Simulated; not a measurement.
Cells of Sc relaxed with PBEsol (plane waves to 420 eV, PAW, scalar-relativistic), each with a space-group label. One label is wrong.

**A**, labelled Im-3m (No. 229)
```xyz
1
Lattice="-1.8138 1.8138 1.8138 1.8138 -1.8138 1.8138 1.8138 1.8138 -1.8138" Properties=species:S:1:pos:R:3 pbc="T T T"
Sc     0.0000     0.0000     0.0000
```

**B**, labelled Fd-3m (No. 227)
```xyz
2
Lattice="3.2770 0.0000 0.0000 -1.6385 2.8380 0.0000 0.0000 0.0000 5.0853" Properties=species:S:1:pos:R:3 pbc="T T T"
Sc     0.0000     1.8920     3.8140
Sc     1.6385     0.9460     1.2713
```

**C**, labelled Fm-3m (No. 225)
```xyz
1
Lattice="0.0000 2.2766 2.2766 2.2766 0.0000 2.2766 2.2766 2.2766 0.0000" Properties=species:S:1:pos:R:3 pbc="T T T"
Sc     0.0000     0.0000     0.0000
```

**Question.** Which label is wrong, and what should it be (tolerance 0.01 Å)?

**Answer.** B: its symmetry is P6₃/mmc (No. 194), hP2, hcp (Mg type); a = 3.277 Å, b = 3.277 Å, c = 5.085 Å, α = 90.00°, β = 90.00°, γ = 120.00°.

Each run could gain symmetry but not lose that of its start, so entries can be saddle points. From databases, or of a type measured for this composition: P6₃/mmc, hP2, hcp (Mg type); Fm-3m, cF4, fcc (Cu type); the others are generated cells (placed on structure types, drawn at random, substituted or restacked) that were not matched to a known phase here.

No spin polarisation in the result. A magnetic state may lie lower.
